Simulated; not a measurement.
With plane-wave PAW HSE06, InAs in the wurtzite structure (P6_3mc) relaxes to a = 4.312 Å, c = 7.076 Å. In has 4 nearest neighbours from 2.64 Å (tetrahedral); As has 4 nearest neighbours from 2.64 Å (tetrahedral).

The Kohn–Sham gap is 0.40 eV (direct). The valence maximum lies at Γ and the conduction minimum at Γ.

The bulk modulus is 57.7 GPa. Bader charges are In +0.86, As -0.86 e.

The cell is a constructed one: a structure type filled with these elements; the Crystallography Open Database copy checked does not list it. It is not the phase usual at ambient conditions (space group No. 216). Symmetry was held in the HSE06 relaxation; whether a distortion lowers the energy is not shown. The hybrid was solved on a coarse mesh, the path and, where they were found, the r²SCAN edge points; its band edges are the extreme levels among these. Scalar-relativistic: spin–orbit coupling is off unless named, which matters more the heavier the elements.

Potentials: the later of the program's two PAW sets.
